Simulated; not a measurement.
# SCF log, CmCl$_{3}$

CmCl$_{3}$ is taken as an experimental structure (space group P6_3/m), 8 atoms in the cell. Source: COD entry 4031518; the sample's temperature and pressure aren't taken into account, and it need not be the stable phase.

Method: development build ahead of 0.2.0, DFT, r2SCAN+U, PAW, plane waves, scalar-relativistic.

Input file:

```yaml
crystal:
  lattice:
    - [7.37429951, 0.0, 0.0]
    - [-3.68714975, 6.38633071, 0.0]
    - [0.0, 0.0, 4.185]
  atoms:
    - { symbol: Cm, position: [0.33333333, 0.66666667, 0.25], spin: 7.0 }
    - { symbol: Cm, position: [0.66666667, 0.33333333, 0.75], spin: 7.0 }
    - { symbol: Cl, position: [0.3882, 0.3018, 0.25] }
    - { symbol: Cl, position: [0.0864, 0.3882, 0.75] }
    - { symbol: Cl, position: [0.6982, 0.0864, 0.25] }
    - { symbol: Cl, position: [0.6118, 0.6982, 0.75] }
    - { symbol: Cl, position: [0.9136, 0.6118, 0.25] }
    - { symbol: Cl, position: [0.3018, 0.9136, 0.75] }
magnetization:
  spin_polarized: true
hamiltonian:
  xc: r2scan
  pseudopotentials: { kind: paw }
  hubbard: { sites: [{ species: Cm, l: f, u_eff: 2.3 }] }
basis:
  ecutwfc: 500
kpoints:
  mp_grid: { grid: [3, 3, 5] }
scf:
  occupations: { method: fermi_dirac, width: 0.05 }
  lower_state_search: "off"
output:
  forces: true
  stress: true
```

The run was started with:
```sh
dft run input.yaml --threads 2 --pin off --max-ram 5120MiB --backend cpu --events-out ev --progress --plain --runs-dir out
```

What the program printed (shortened):

```
Cm: projections on atomic orbitals take those of the free atom [Xe 4f14 5d10] 5f7 6s2 6p6 6d1 7s2, of charge +0.00 (hamiltonian.pseudopotentials.projection_atoms); the dataset's partial waves leave at most 1.5e-4 of an orbital's norm unspanned inside its sphere
Cl: projections on atomic orbitals take those of the free atom [Ne] 3s2 3p5, of charge +0.00 (hamiltonian.pseudopotentials.projection_atoms); the dataset's partial waves leave at most 2.1e-7 of an orbital's norm unspanned inside its sphere
Pseudopotentials: kind: paw
Pseudopotential: Cm, paw, valence charge 18, recommended cutoff 500 eV (meta_gga), Cm.paw
Pseudopotential: Cl, paw, valence charge 7, recommended cutoff 500 eV (meta_gga), Cl.paw
Functional definition: r2SCAN
Crystal: 8 atoms, lattice volume = 197.091 Å³
Basis set: ecut = 500 eV, 5073 PW (Γ), exchange–correlation on 216×216×128 points (64 copies of the dense FFT grid, shifted against one another)
Bands: 56, of which v1, the nominal top of the filled ones, is band 39 counted from 1 (38 counted from 0)
Symmetry: 12 space group operations
Space group: P63/m (ITA 176), of the structure as read, at distance tolerance 5.8e-5 Å
Magnetic group: BNS 176.143 (UNI 1373), of the structure as read, at distance tolerance 5.8e-5 Å
k-points: 9 of 45
Non-local potential: Cm, projectors of the file, l = 0: 3, l = 1: 2, l = 2: 2, l = 3: 3
Non-local potential: Cl, projectors of the file, l = 0: 2, l = 1: 2, l = 2: 2
PAW frozen core: Cm, regenerated for the run's functional (the file was generated under x = pbe(κ = 0.804, μ = 0.2195149727645171), c = pbe(β = 0.06672455060314922))
PAW frozen core: Cl, regenerated for the run's functional (the file was generated under x = pbe(κ = 0.804, μ = 0.2195149727645171), c = pbe(β = 0.06672455060314922))
Initial density: superposition of atomic densities (chi_scale 0.1, normalization cell, long waves kept (reshape's long-wave potential 0.17 eV rms))
Starting moments: Σ|m| = 14 μB on 2 of 8 sites
Initial wavefunctions: pseudopotential atomic-orbital guess
Functional: x = r2scan, c = r2scan; τ floored in thin density (d = 2e-4 eV/Å³)
SCF iter   1: F=-38217.462898 eV  HF=-38935.211211 eV  |F-HF|=7.18e2  |Δ(HF+E_count)|=         —  Δρ=3.69e-1 (↑1.34e-1 ↓3.69e-1)  dr2=8.10e2  dr2_τ=2.55e0  dr2_m=2.99e1  M=2.889 μB ∫|m|=2.891 μB  β_m=0.30  ethr=3.10e-3  ⟨swp⟩=8.0  Hψ=4290  notcnv=0
preconditioner: auto → Kerker (q_TF=auto, 2.338 Å⁻¹)  [metal: Δε(μ)=0.016 eV  Ē_g=9.917 eV  σ=0.050 eV  W_gap=0.08  n_scr=44 (ndim 8)  ℏωp=21.8 eV  f_vac=0.077  D(μ)=13.11/eV (n_scr^D=142)]
spin=Collinear: Kerker preconditioning applied to the charge; magnetization (m = ρ↑ − ρ↓) channel mixes plain (no charge-response kernel on spin).
SCF iter   2: F=-38888.002360 eV  HF=-38921.471183 eV  |F-HF|=3.35e1  |Δ(HF+E_count)|=    1.37e1  Δρ=1.83e-1 (↑4.22e-2 ↓1.83e-1)  dr2=4.28e1  dr2_τ=3.49e0  dr2_m=2.07e1  M=14.000 μB ∫|m|=14.242 μB  β_m=1.00  ethr=3.10e-3  ⟨swp⟩=5.2  Hψ=3375  notcnv=0  defer=52  κ⁻¹=1.0e0(r=1)
preconditioner: auto → Resta (q_TF=auto, 2.338 Å⁻¹)  ε∞=4.0  [insulator: Δε(μ)=1.896 eV  Ē_g=13.237 eV  σ=0.050 eV  W_gap=1.00  n_scr=44 (ndim 8)  ℏωp=22.8 eV  f_vac=0.055  D(μ)=0.00/eV (n_scr^D=0)  ε∞_Penn≈4.0]
spin=Collinear: Resta preconditioning applied to the charge; magnetization (m = ρ↑ − ρ↓) channel mixes plain (no charge-response kernel on spin).
SCF iter   3: F=-38909.169366 eV  HF=-38905.491246 eV  |F-HF|=3.68e0  |Δ(HF+E_count)|=    1.60e1  Δρ=6.76e-2 (↑2.84e-2 ↓6.76e-2)  dr2=1.57e1  dr2_τ=7.11e-2  dr2_m=8.00e-1  M=14.000 μB ∫|m|=14.339 μB  β_m=1.00  ethr=3.10e-3  ⟨swp⟩=4.0  Hψ=2794  notcnv=0  defer=106  κ⁻¹=1.4e-3(r=2)
SCF iter   4: F=-38919.114217 eV  HF=-38908.272535 eV  |F-HF|=1.08e1  |Δ(HF+E_count)|=    2.78e0  Δρ=2.31e-2 (↑8.49e-3 ↓2.31e-2)  dr2=1.30e0  dr2_τ=3.81e-2  dr2_m=2.61e-1  M=14.000 μB ∫|m|=14.347 μB  β_m=1.20  ethr=3.10e-3  ⟨swp⟩=3.5  Hψ=2597  notcnv=0  defer=115
Mixer restart at iter 4: flushing history
spin-set hold released at iteration 4 (site moments contracting): the magnetisation degrees of freedom join the quasi-Newton model from the next iteration; the mixer history was flushed
SCF iter   5: F=-38919.557713 eV  HF=-38912.614435 eV  |F-HF|=6.94e0  |Δ(HF+E_count)|=    4.34e0  Δρ=9.06e-3 (↑9.06e-3 ↓7.16e-3)  dr2=5.09e-1  dr2_τ=1.95e-3  dr2_m=2.73e-3  M=14.000 μB ∫|m|=14.300 μB  β_m=1.20  ethr=1.66e-3  ⟨swp⟩=2.0  Hψ=1873  notcnv=0  defer=115  κ⁻¹=1.0e0(r=1)
SCF iter   6: F=-38919.912217 eV  HF=-38917.906017 eV  |F-HF|=2.01e0  |Δ(HF+E_count)|=    5.29e0  Δρ=5.13e-3 (↑3.92e-3 ↓5.13e-3)  dr2=1.39e-1  dr2_τ=2.21e-3  dr2_m=1.44e-3  M=14.000 μB ∫|m|=14.274 μB  β_m=1.20  ethr=6.52e-4  ⟨swp⟩=2.4  Hψ=1922  notcnv=0  defer=115  κ⁻¹=1.8e-1(r=2)
SCF iter   7: F=-38920.018198 eV  HF=-38919.950729 eV  |F-HF|=6.75e-2  |Δ(HF+E_count)|=    2.04e0  Δρ=1.90e-3 (↑1.90e-3 ↓1.60e-3)  dr2=1.83e-2  dr2_τ=2.16e-4  dr2_m=8.16e-4  M=14.000 μB ∫|m|=14.267 μB  β_m=1.20  ethr=1.78e-4  ⟨swp⟩=2.7  Hψ=2336  notcnv=0  defer=115  κ⁻¹=1.6e-2(r=3)
SCF iter   8: F=-38920.022016 eV  HF=-38920.022933 eV  |F-HF|=9.17e-4  |Δ(HF+E_count)|=   7.22e-2  Δρ=9.32e-4 (↑9.32e-4 ↓9.29e-4)  dr2=7.10e-3  dr2_τ=6.47e-5  dr2_m=3.36e-5  M=14.000 μB ∫|m|=14.270 μB  β_m=1.20  ethr=2.35e-5  ⟨swp⟩=2.3  Hψ=1659  notcnv=0  defer=115  κ⁻¹=3.9e-3(r=4)
SCF iter   9: F=-38920.022225 eV  HF=-38920.003986 eV  |F-HF|=1.82e-2  |Δ(HF+E_count)|=   1.89e-2  Δρ=3.85e-4 (↑3.85e-4 ↓2.82e-4)  dr2=1.02e-3  dr2_τ=9.26e-6  dr2_m=5.78e-5  M=14.000 μB ∫|m|=14.272 μB  β_m=1.20  ethr=9.10e-6  ⟨swp⟩=2.0  Hψ=1668  notcnv=0  defer=115  κ⁻¹=4.7e-4(r=5)
SCF iter  10: F=-38920.023250 eV  HF=-38920.020369 eV  |F-HF|=2.88e-3  |Δ(HF+E_count)|=   1.64e-2  Δρ=2.02e-4 (↑2.02e-4 ↓1.80e-4)  dr2=4.47e-4  dr2_τ=3.26e-6  dr2_m=4.89e-6  M=14.000 μB ∫|m|=14.272 μB  β_m=1.20  ethr=1.31e-6  ⟨swp⟩=2.1  Hψ=1695  notcnv=0  defer=115  κ⁻¹=1.2e-4(r=6)
SCF iter  11: F=-38920.023358 eV  HF=-38920.023248 eV  |F-HF|=1.11e-4  |Δ(HF+E_count)|=   2.88e-3  Δρ=1.18e-4 (↑1.11e-4 ↓1.18e-4)  dr2=1.62e-4  dr2_τ=9.38e-7  dr2_m=1.05e-6  M=14.000 μB ∫|m|=14.271 μB  β_m=1.20  ethr=5.73e-7  ⟨swp⟩=2.0  Hψ=1784  notcnv=0  defer=115  κ⁻¹=3.8e-5(r=7)
SCF iter  12: F=-38920.023419 eV  HF=-38920.023135 eV  |F-HF|=2.83e-4  |Δ(HF+E_count)|=   1.12e-4  Δρ=5.48e-5 (↑5.03e-5 ↓5.48e-5)  dr2=1.74e-5  dr2_τ=5.49e-7  dr2_m=1.40e-6  M=14.000 μB ∫|m|=14.271 μB  β_m=1.20  ethr=2.08e-7  ⟨swp⟩=2.0  Hψ=1631  notcnv=0  defer=115  κ⁻¹=8.4e-6(r=8)
SCF iter  13: F=-38920.023656 eV  HF=-38920.023615 eV  |F-HF|=4.13e-5  |Δ(HF+E_count)|=   4.79e-4  Δρ=3.81e-5 (↑3.81e-5 ↓3.25e-5)  dr2=9.51e-6  dr2_τ=8.52e-8  dr2_m=5.53e-8  M=14.000 μB ∫|m|=14.271 μB  β_m=1.20  ethr=2.23e-8  ⟨swp⟩=2.0  Hψ=1679  notcnv=0  defer=115  κ⁻¹=4.3e-6(r=8)
SCF iter  14: F=-38920.023659 eV  HF=-38920.023657 eV  |F-HF|=1.75e-6  |Δ(HF+E_count)|=   4.22e-5  Δρ=1.18e-5 (↑1.18e-5 ↓8.93e-6)  dr2=8.79e-7  dr2_τ=1.02e-8  dr2_m=2.49e-8  M=14.000 μB ∫|m|=14.271 μB  β_m=1.20  ethr=1.22e-8  ⟨swp⟩=2.0  Hψ=1589  notcnv=0  defer=115  κ⁻¹=2.8e-6(r=8)
SCF iter  15: F=-38920.023659 eV  HF=-38920.023659 eV  |F-HF|=1.23e-8  |Δ(HF+E_count)|=   1.79e-6  Δρ=5.21e-6 (↑5.19e-6 ↓5.21e-6)  dr2=2.59e-7  dr2_τ=3.36e-9  dr2_m=1.80e-9  M=14.000 μB ∫|m|=14.271 μB  β_m=1.20  ethr=1.13e-9  ⟨swp⟩=2.0  Hψ=1559  notcnv=0  defer=115  κ⁻¹=5.6e-6(r=8)
SCF iter  16: F=-38920.023659 eV  HF=-38920.023659 eV  |F-HF|=1.79e-7  |Δ(HF+E_count)|=   4.35e-9  Δρ=2.34e-6 (↑2.27e-6 ↓2.34e-6)  dr2=4.45e-8  dr2_τ=5.24e-10  dr2_m=5.45e-10  M=14.000 μB ∫|m|=14.271 μB  β_m=1.20  ethr=1.28e-10  ⟨swp⟩=11.3  Hψ=4770  notcnv=0  κ⁻¹=5.8e-6(r=8)
SCF iter  17: F=-38920.023659 eV  HF=-38920.023659 eV  |F-HF|=4.26e-9  |Δ(HF+E_count)|=   1.99e-7  Δρ=1.62e-6 (↑1.62e-6 ↓1.35e-6)  dr2=1.36e-8  dr2_τ=9.01e-11  dr2_m=1.20e-10  M=14.000 μB ∫|m|=14.271 μB  β_m=1.20  ethr=5.70e-11  ⟨swp⟩=4.0  Hψ=2708  notcnv=0  κ⁻¹=4.9e-6(r=8)
SCF iter  18: F=-38920.023659 eV  HF=-38920.023659 eV  |F-HF|=1.35e-8  |Δ(HF+E_count)|=   1.32e-8  Δρ=7.86e-7 (↑6.80e-7 ↓7.86e-7)  dr2=3.62e-9  dr2_τ=2.35e-11  dr2_m=3.45e-11  M=14.000 μB ∫|m|=14.271 μB  ethr=1.75e-11  ⟨swp⟩=3.0  Hψ=2363  notcnv=0
SCF 1 converged in 18 iterations: F = -38920.023659 eV  dr2 = 3.62e-9
  greatest PAW one-centre occupation: 0.993 electrons in one spin orbital (limit 2), on the Cm atom at site 1 (counted from 0), in its partial waves of l = 0
this state was not tested for a lower state beside it, because the mixer in use, unlike msr1, does not test its closes by its own steps (another_mixer; see scf.mixing.algorithm and scf.lower_state_search)
SCF converged after 18 iterations
Magnetization: 14.0000 μB (46.0000 up, 32.0000 down)
Absolute magnetization: 14.2706 μB (∫|ρ↑−ρ↓|, with the PAW one-centre terms)
Spin contamination: 0.0302 ħ² per cell (⟨S²⟩ above its minimum at these occupations)
Per-site moments (μB) at R_I (Å): [(6.8080, 1.1791), (6.8080, 1.1791), (-0.0161, 1.1791), (-0.0161, 1.1791), (-0.0161, 1.1791), (-0.0161, 1.1791), (-0.0161, 1.1791), (-0.0161, 1.1791)]
Free energy (F): -38920.023659 eV
Harris-Foulkes:  -38920.023659 eV  (|F-HF|=1.35e-8)
Internal energy: -38920.023659 eV  (E = F + TS)
E sigma→0 (E₀):  -38920.023659 eV
Fermi energy:    7.573733 eV
--- Per-component energies (eV) ---
  E_band       = -286.752121
  E_kinetic    = 1673.861138
  E_local      = -6525.589164  (includes V_loc(G=0)·N_el)
  E_nonlocal   = 1741.784385
  E_hartree    = 2471.526685
  E_xc         = -956.285982
  E_vxc        = -1224.297666  (∫ρ·V_xc dr)
  E_hubbard    = 0.238694  (on-site DFT+U / exact-exchange correction)
  E_vhub       = -15.824718  (the Hubbard potential's part of the band-sum identity)
  E_paw        = -31847.747062  (= ΣΔE_a)
  E_vpaw       = -945.398665  (= ΣTr[D̂ρ^β])
  E_aug_tail   = 0.000222  (compensation charges beyond the density's cutoff)
  E_vtau       = 65.661050  (kinetic-family band-sum trace: ∫τ·v_τ [+ j·A + Jᵃ·Aᵃ] dr)
  E_ewald      = -5478.611469
  E_core_change = 0.798895  (= ΣΔE_core)
  E_smearing   = -0.000000  (= −TS)
  E_closure    = 0.000000  (closes the sum)
  Σ components = -38920.023659   (vs F -38920.023659, Δ=0.00e0)
--- Forces (eV/Å), atoms counted from 1 ---
  atom   1  Cm    -0.00000000     0.00000000     0.00000000
  atom   2  Cm     0.00000000     0.00000000     0.00000000
  atom   3  Cl    -0.04924071    -0.03698269     0.00000000
  atom   4  Cl     0.00740760    -0.06113505     0.00000000
  atom   5  Cl     0.05664831    -0.02415236     0.00000000
  atom   6  Cl     0.04924071     0.03698269     0.00000000
  atom   7  Cl    -0.00740760     0.06113505     0.00000000
  atom   8  Cl    -0.05664831     0.02415236     0.00000000
  max |Σ_I F_I| component: 2.08e-17 eV/Å
--- Stress (GPa, compression-positive) ---
        1.385798       0.000000       0.000000
       -0.000000       1.385798       0.000000
        0.000000       0.000000       1.544115
  P = ⅓ Tr σ = 1.4386 GPa (14.386 kbar)
```

Spin–orbit coupling is left out, so orbital moments of the f shell are missing. The cell's symmetry can hold the f shell in a filling that isn't the lowest. A static U favours moments and orbital order; the result depends on U and need not be the measured state. For a metal this mesh leaves errors of several meV/atom.

The run took 36 s on 2 threads of Arm Neoverse V1, with other jobs on the host, peak memory 1.1 GiB.
